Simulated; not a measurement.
The relaxed structure here is a generated cell of Ru: the first start was made by placing the elements on the sites of a structure type, and the end was not matched to a known phase here, so it may be hypothetical. Known forms of Ru include space group No. 194.

One stationary structure of Ru. Calculation: r2SCAN (plane waves to 500 eV, PAW, scalar-relativistic).

```
CELL_PARAMETERS angstrom
     -3.43027     3.43027     1.77042
      3.43027    -3.43027     1.77042
      3.43027     3.43027    -1.77042
ATOMIC_POSITIONS crystal
  Ru 0.17263 0.17263 0.34526
  Ru 0.82737 0.17263 0.00000
  Ru 0.17263 0.82737 0.00000
  Ru 0.82737 0.82737 0.65474
```

Q: Find the space group and the Wyckoff positions (tolerance 0.01 Å).

A: Space group I4/mmm (No. 139); a = b = 6.8605 Å, c = 3.5408 Å, α = β = γ = 90.00°

| atom | site | symmetry | x | y | z |
|---|---|---|---|---|---|
| Ru | 8h | m.2m | 0.1726 | 0.1726 | 0.0000 |

This is the AFLOW prototype A_tI8_139_h (as in C).

Q: Give the shortest distances between elements (the closest pairs, up to four, under 3.6 Å).

A: Ru–Ru 2.32 Å.

Volume per atom: 20.83 Å³
Density: 8.06 g/cm³
Band gap: no gap (metallic)
Density of states at the Fermi level: about 0.72 states/eV/atom (0.05 eV Fermi–Dirac broadening, 15×15×15 k-mesh)

The final calculation was made without spin polarisation, so it does not rule out a magnetic state.

The run could not lose the symmetry of its start: the end is stationary, and may be a saddle point rather than a minimum.
